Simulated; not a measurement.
Input file for the program:

Input:
```yaml
crystal:
  lattice:
    - [1.6421725622, -5.5154288477, 0.0]
    - [1.6421725622, 5.5154288477, 0.0]
    - [0.0, 0.0, 4.3388182566]
  atoms:
    - { symbol: Sc, position: [0.8370082814, 0.1629917186, 0.75] }
    - { symbol: Sc, position: [0.1629917186, 0.8370082814, 0.25] }
    - { symbol: Al, position: [0.569440632, 0.430559368, 0.75] }
    - { symbol: Al, position: [0.430559368, 0.569440632, 0.25] }
kpoints:
  mp_grid: { grid: [13, 13, 10] }
basis: { xc_grid: 2 }
hamiltonian:
  xc: pbesol
  pseudopotentials: { kind: paw }
scf:
  occupations: { method: gaussian, width: 0.1 }
relax:
  f_tol: 0.002
  max_steps: 60
  cell: { stress_tol: 0.015 }
output: { eigenvalues: true }
```

Output (shortened):

```
Pseudopotential: Sc, paw, valence charge 11
Pseudopotential: Al, paw, valence charge 3
Functional definition: PBEsol
Crystal: 4 atoms, lattice volume = 78.596 Å³
Basis set: ecut = 420 eV, 1541 PW (Γ), exchange–correlation on 80×80×60 points (8 copies of the dense FFT grid, shifted against one another)
Bands: 18, of which v1, the nominal top of the filled ones, is band 14 counted from 1 (13 counted from 0)
Symmetry: 8 space group operations
Space group: Cmcm (ITA 63), of the structure as read, at distance tolerance 4.3e-5 Å
k-points: 294 of 1690
SCF iter   1: F=—  HF=-5273.493028 eV  |F-HF|=—  |Δ(HF+E_count)|=         —  Δρ=3.26e-3  dr2=1.03e-2  ethr=1.77e-3  ⟨swp⟩=5.5  Hψ=26527  notcnv=0
preconditioner: auto → Kerker (q_TF=auto, 2.297 Å⁻¹)
SCF iter   2: F=—  HF=-5273.490503 eV  |F-HF|=—  |Δ(HF+E_count)|=   2.53e-3  Δρ=1.85e-3  dr2=3.98e-3  ethr=3.69e-5  ⟨swp⟩=1.0  Hψ=7651  notcnv=0
SCF iter   3: F=—  HF=-5273.489444 eV  |F-HF|=—  |Δ(HF+E_count)|=   1.06e-3  Δρ=2.75e-4  dr2=7.44e-5  ethr=1.42e-5  ⟨swp⟩=2.0  Hψ=6836  notcnv=0
SCF iter   4: F=—  HF=-5273.489472 eV  |F-HF|=—  |Δ(HF+E_count)|=   2.76e-5  Δρ=6.39e-5  dr2=3.21e-6  ethr=2.66e-7  ⟨swp⟩=2.2  Hψ=7537  notcnv=0
SCF iter   5: F=—  HF=-5273.489471 eV  |F-HF|=—  |Δ(HF+E_count)|=   8.82e-7  Δρ=1.39e-5  dr2=1.68e-7  ethr=1.15e-8  ⟨swp⟩=2.0  Hψ=6652  notcnv=0
SCF iter   6: F=-5273.489471 eV  HF=-5273.489471 eV  |F-HF|=2.39e-9  |Δ(HF+E_count)|=   3.66e-8  Δρ=2.83e-6  dr2=3.88e-9  ethr=3.57e-10  ⟨swp⟩=4.3  Hψ=16586  notcnv=0
the search or the solves at the SCF's close seem to have found levels that the self-consistency loop had missed (the run counts 1) …
SCF 1 converged in 6 iterations: F = -5273.489471 eV  dr2 = 3.88e-9
relax step   1: F+E_penalty+E_count = -5273.48947078 eV  Δ(F+E_penalty+E_count) = +0.000e0 eV  max|allowed force component| = 5.760e-3 eV/Å  Δτ_max = 0.0000 Å  P = -0.039 GPa  Ω = 78.596 Å³  (6 SCF iters, dr2 threshold 1.00e-7 eV, accepted)
Crystal: 4 atoms, lattice volume = 78.519 Å³
Basis set: ecut = 420 eV, 1533 PW (Γ), exchange–correlation on 80×80×60 points (8 copies of the dense FFT grid, shifted against one another)
iter 1 solved again at ethr=7.53e-8 eV; its pass at ethr=3.10e-3 eV (dr2=2.11e-5 eV) is discarded
SCF iter   1: F=—  HF=-5273.489439 eV  |F-HF|=—  |Δ(HF+E_count)|=         —  Δρ=7.07e-5  dr2=2.16e-5  ethr=7.53e-8  ⟨swp⟩=2.0  Hψ=33407  notcnv=0
preconditioner: auto → Kerker (q_TF=auto, 2.297 Å⁻¹)
SCF iter   2: F=—  HF=-5273.489494 eV  |F-HF|=—  |Δ(HF+E_count)|=   5.51e-5  Δρ=3.94e-5  dr2=6.70e-6  ethr=7.53e-8  ⟨swp⟩=1.1  Hψ=5317  notcnv=0
SCF iter   3: F=—  HF=-5273.489488 eV  |F-HF|=—  |Δ(HF+E_count)|=   6.43e-6  Δρ=7.05e-6  dr2=1.10e-7  ethr=2.39e-8  ⟨swp⟩=2.0  Hψ=6656  notcnv=0
SCF iter   4: F=—  HF=-5273.489488 eV  |F-HF|=—  |Δ(HF+E_count)|=   3.86e-7  Δρ=2.33e-6  dr2=4.51e-9  ethr=3.92e-10  ⟨swp⟩=2.0  Hψ=6829  notcnv=0
iter 5 did not close the SCF: its close was put off for the readings that it lacked (scf_convergence_deferred on its scf_iter line)
SCF iter   5: F=-5273.489488 eV  HF=-5273.489488 eV  |F-HF|=1.80e-10  |Δ(HF+E_count)|=   1.02e-9  Δρ=3.95e-7  dr2=2.73e-10  ethr=1.61e-11  ⟨swp⟩=2.4  Hψ=7162  notcnv=0
SCF iter   6: F=-5273.489488 eV  HF=-5273.489488 eV  |F-HF|=2.73e-12  |Δ(HF+E_count)|=  6.00e-11  Δρ=5.88e-8  dr2=4.67e-12  ethr=1.00e-12  ⟨swp⟩=1.6  Hψ=15621  notcnv=0
SCF 2 converged in 6 iterations: F = -5273.489488 eV  dr2 = 4.67e-12
relax step   2: F+E_penalty+E_count = -5273.48948840 eV  Δ(F+E_penalty+E_count) = -1.762e-5 eV  max|allowed force component| = 3.174e-3 eV/Å  Δτ_max = 0.0010 Å  P = +0.039 GPa  Ω = 78.519 Å³  energy of the carried Pulay correction = +1.512e-5 eV  (6 SCF …
Crystal: 4 atoms, lattice volume = 78.558 Å³
iter 1 solved again at ethr=1.89e-8 eV; its pass at ethr=3.10e-3 eV (dr2=5.28e-6 eV) is discarded
SCF iter   1: F=—  HF=-5273.489435 eV  |F-HF|=—  |Δ(HF+E_count)|=         —  Δρ=3.48e-5  dr2=5.39e-6  ethr=1.89e-8  ⟨swp⟩=2.0  Hψ=33396  notcnv=0
preconditioner: auto → Kerker (q_TF=auto, 2.297 Å⁻¹)
SCF iter   2: F=—  HF=-5273.489487 eV  |F-HF|=—  |Δ(HF+E_count)|=   5.21e-5  Δρ=1.99e-5  dr2=1.80e-6  ethr=1.89e-8  ⟨swp⟩=1.0  Hψ=5299  notcnv=0
SCF iter   3: F=—  HF=-5273.489487 eV  |F-HF|=—  |Δ(HF+E_count)|=   7.36e-8  Δρ=2.83e-6  dr2=1.22e-8  ethr=6.43e-9  ⟨swp⟩=2.0  Hψ=6746  notcnv=0
iter 4 did not close the SCF: its close was put off for the readings that it lacked (scf_convergence_deferred on its scf_iter line)
SCF iter   4: F=-5273.489487 eV  HF=-5273.489487 eV  |F-HF|=4.47e-10  |Δ(HF+E_count)|=   3.53e-9  Δρ=1.10e-6  dr2=1.12e-9  ethr=4.36e-11  ⟨swp⟩=2.0  Hψ=6983  notcnv=0
iter 5 did not close the SCF: its close was put off for the readings that it lacked (scf_convergence_deferred on its scf_iter line)
SCF iter   5: F=-5273.489487 eV  HF=-5273.489487 eV  |F-HF|=1.27e-11  |Δ(HF+E_count)|=  2.82e-10  Δρ=1.98e-7  dr2=2.79e-11  ethr=3.99e-12  ⟨swp⟩=2.1  Hψ=6947  notcnv=0
SCF iter   6: F=-5273.489487 eV  HF=-5273.489487 eV  |F-HF|=1.82e-12  |Δ(HF+E_count)|=  5.46e-12  Δρ=3.06e-8  dr2=7.52e-13  ethr=1.00e-12  ⟨swp⟩=1.4  Hψ=12148  notcnv=0
SCF 3 converged in 6 iterations: F = -5273.489487 eV  dr2 = 7.52e-13
relax step   3: F+E_penalty+E_count = -5273.48948679 eV  Δ(F+E_penalty+E_count) = +1.618e-6 eV  max|allowed force component| = 6.801e-5 eV/Å  Δτ_max = 0.0003 Å  P = +0.000 GPa  Ω = 78.558 Å³  energy of the carried Pulay correction = +7.486e-6 eV  (6 SCF …
Crystal: 4 atoms, lattice volume = 78.558 Å³
iter 1 solved again at ethr=4.06e-8 eV; its pass at ethr=3.10e-3 eV (dr2=1.14e-5 eV) is discarded
SCF iter   1: F=—  HF=-5273.489425 eV  |F-HF|=—  |Δ(HF+E_count)|=         —  Δρ=1.55e-6  dr2=2.09e-9  ethr=4.06e-8  ⟨swp⟩=2.9  Hψ=39837  notcnv=0
preconditioner: auto → Kerker (q_TF=auto, 2.297 Å⁻¹)
SCF iter   2: F=—  HF=-5273.489478 eV  |F-HF|=—  |Δ(HF+E_count)|=   5.29e-5  Δρ=6.95e-7  dr2=4.27e-10  ethr=7.47e-12  ⟨swp⟩=3.0  Hψ=10855  notcnv=0
SCF iter   3: F=—  HF=-5273.489478 eV  |F-HF|=—  |Δ(HF+E_count)|=  1.09e-11  Δρ=4.67e-7  dr2=1.82e-10  ethr=1.53e-12  ⟨swp⟩=1.0  Hψ=5298  notcnv=0
SCF iter   4: F=—  HF=-5273.489478 eV  |F-HF|=—  |Δ(HF+E_count)|=  1.82e-12  Δρ=1.77e-7  dr2=2.92e-11  ethr=1.00e-12  ⟨swp⟩=1.1  Hψ=5342  notcnv=0
SCF iter   5: F=—  HF=-5273.489478 eV  |F-HF|=—  |Δ(HF+E_count)|=  1.82e-12  Δρ=7.18e-8  dr2=5.13e-12  ethr=1.00e-12  ⟨swp⟩=1.0  Hψ=5292  notcnv=0
iter 6 did not close the SCF: its close was put off for the readings that it lacked (scf_convergence_deferred on its scf_iter line)
SCF iter   6: F=-5273.489478 eV  HF=-5273.489478 eV  |F-HF|=0.00e0  |Δ(HF+E_count)|=    0.00e0  Δρ=4.18e-8  dr2=1.68e-12  ethr=1.00e-12  ⟨swp⟩=1.0  Hψ=5292  notcnv=0
iter 7 did not close the SCF: its close was put off for the readings that it lacked (scf_convergence_deferred on its scf_iter line)
SCF iter   7: F=-5273.489478 eV  HF=-5273.489478 eV  |F-HF|=1.82e-12  |Δ(HF+E_count)|=  9.09e-13  Δρ=1.53e-8  dr2=2.18e-13  ethr=1.00e-12  ⟨swp⟩=1.0  Hψ=5292  notcnv=0
iter 8 did not close the SCF: its close was put off for the readings that it lacked (scf_convergence_deferred on its scf_iter line)
SCF iter   8: F=-5273.489478 eV  HF=-5273.489478 eV  |F-HF|=0.00e0  |Δ(HF+E_count)|=  9.09e-13  Δρ=3.16e-9  dr2=9.95e-15  ethr=1.00e-12  ⟨swp⟩=1.0  Hψ=5292  notcnv=0
iter 9 did not close the SCF: its close was put off for the readings that it lacked (scf_convergence_deferred on its scf_iter line)
SCF iter   9: F=-5273.489478 eV  HF=-5273.489478 eV  |F-HF|=1.82e-12  |Δ(HF+E_count)|=    0.00e0  Δρ=1.88e-9  dr2=3.38e-15  ethr=1.00e-12  ⟨swp⟩=1.0  Hψ=5292  notcnv=0
SCF iter  10: F=-5273.489478 eV  HF=-5273.489478 eV  |F-HF|=2.73e-12  |Δ(HF+E_count)|=  1.82e-12  Δρ=4.40e-11  dr2=3.22e-18  ethr=1.00e-12  ⟨swp⟩=2.0  Hψ=13458  notcnv=0
SCF 4 converged in 10 iterations: F = -5273.489478 eV  dr2 = 3.22e-18
relax step   4: F+E_penalty+E_count = -5273.48947826 eV  Δ(F+E_penalty+E_count) = +8.524e-6 eV  max|allowed force component| = 6.830e-5 eV/Å  Δτ_max = 0.0000 Å  P =  0.000 GPa  Ω = 78.558 Å³  stress off target by 6.88e-4 GPa  SCF on the basis re-selected at …
basis re-selected at this cell: Δ(F+E_penalty+E_count) = +8.524e-6 eV, ΔP =  0.000 GPa vs the last step
the relaxation is at rest under the 8 symmetry operations that the run kept from its start: a minimum is not shown …
SCF converged after 10 iterations
Stability not checked: this state was not tested for a lower state beside it, because too few of the mixer's solves of this state at the end of the SCF gave a …
Free energy (F): -5273.489478 eV
Harris-Foulkes:  -5273.489478 eV  (|F-HF|=2.73e-12)
Internal energy: -5273.464286 eV  (E = F + TS)
E sigma→0 (E₀):  -5273.476882 eV
Entropy (-TS):   -0.025192 eV (-6.298 meV/atom)
Fermi energy:    8.872254 eV
--- Per-component energies (eV) ---
  E_band       = -313.462648
  E_kinetic    = 568.225833
  E_local      = -1889.919011  (includes V_loc(G=0)·N_el)
  E_nonlocal   = 189.252834
  E_hartree    = 687.212586
  E_xc         = -285.895738
  E_vxc        = -315.929974  (∫ρ·V_xc dr)
  E_paw        = -2773.971424  (= ΣΔE_a)
  E_vpaw       = -239.517520  (= ΣTr[D̂ρ^β])
  E_aug_tail   = 0.000017  (compensation charges beyond the density's cutoff)
  E_ewald      = -1768.665711
  E_core_change = 0.296328  (= ΣΔE_core)
  E_smearing   = -0.025192  (= −TS)
  E_closure    = 0.000000  (closes the sum)
  Σ components = -5273.489478   (vs F -5273.489478, Δ=0.00e0)
  [band-id]    e_kinetic+e_local+e_nonlocal+2·e_hartree+e_vxc+e_vpaw+e_augmentation_tail = -313.462648   (vs E_band -313.462648, Δ=6.52e-8)
--- Forces (eV/Å), atoms counted from 1 ---
  atom   1  Sc     0.00000000     0.00006830     0.00000000
  atom   2  Sc     0.00000000    -0.00006830     0.00000000
  atom   3  Al     0.00000000    -0.00006345     0.00000000
  atom   4  Al     0.00000000     0.00006345     0.00000000
  max |Σ_I F_I| component: 0.00e0 eV/Å
--- Stress (GPa, compression-positive) ---
        0.000688       0.000000       0.000000
        0.000000      -0.000666       0.000000
        0.000000       0.000000      -0.000234
  P = ⅓ Tr σ = -0.0001 GPa (-0.001 kbar)
--- Band table (eV; the first three rows and the last of 294) ---
  k-point 0: bands = ["-40.1656", "-40.1326", "-18.9836", "-18.9739", "-18.8677", "-18.8490", "-18.7667", "-18.7090", "0.5757", "4.7075", "6.3933", "7.4489", "7.8059", "9.5611", "9.8946", "10.4895", "10.8657", "10.9280"]
  k-point 1: bands = ["-40.1648", "-40.1334", "-18.9859", "-18.9750", "-18.8659", "-18.8498", "-18.7652", "-18.7104", "0.6580", "4.6901", "6.4550", "6.8684", "8.2350", "9.3507", "9.8967", "10.5995", "10.7189", "11.0429"]
  k-point 2: bands = ["-40.1623", "-40.1356", "-18.9912", "-18.9785", "-18.8617", "-18.8516", "-18.7610", "-18.7143", "0.9022", "4.5131", "6.3279", "6.6353", "8.4696", "8.8838", "9.9580", "10.5328", "10.7698", "11.0273"]
  k-point 293: bands = ["-40.1486", "-40.1486", "-19.0070", "-19.0070", "-18.8435", "-18.8435", "-18.7372", "-18.7372", "2.8917", "2.8917", "5.4188", "5.4188", "9.2330", "9.2330", "10.4261", "10.4261", "10.7577", "10.7577"]
--- Relaxed structure (3 steps of the walk, 3 accepted, 1 SCFs on fresh bases) ---
  F+E_penalty+E_count = -5273.48947826 eV   max|allowed force component| = 6.830e-5 eV/Å   (the final SCF, on the basis selected at the relaxed cell)
  cell:  # Å, volume = 78.5577 Å³
    - [1.6417888242641336, -5.5147205553593475, 0.0]
    - [1.6417888242641336, 5.5147205553593475, 0.0]
    - [0.0, 0.0, 4.338281855401525]
  atoms:
    - { symbol: Sc, position: [0.8370082837903144, 0.16299171620968578, 0.7500000000000001] }
    - { symbol: Sc, position: [0.16299171620968578, 0.8370082837903144, 0.25] }
    - { symbol: Al, position: [0.5694999570660513, 0.43050004293394895, 0.7500000000000001] }
    - { symbol: Al, position: [0.43050004293394895, 0.5694999570660513, 0.25] }
```

Cost: around 60 core-seconds (rough) on shared cores.

The workflow started from a Materials Project entry (that database holds measured and hypothetical structures alike); the Crystallography Open Database copy checked does not list it. Whether it is the stable phase at ambient conditions was not checked. The cell was relaxed with PBEsol under the symmetry of its start; its stability against distortions is not shown here. No spin polarisation was allowed.

Potentials: the later of the program's two PAW sets.

The program is a plane-wave DFT code.
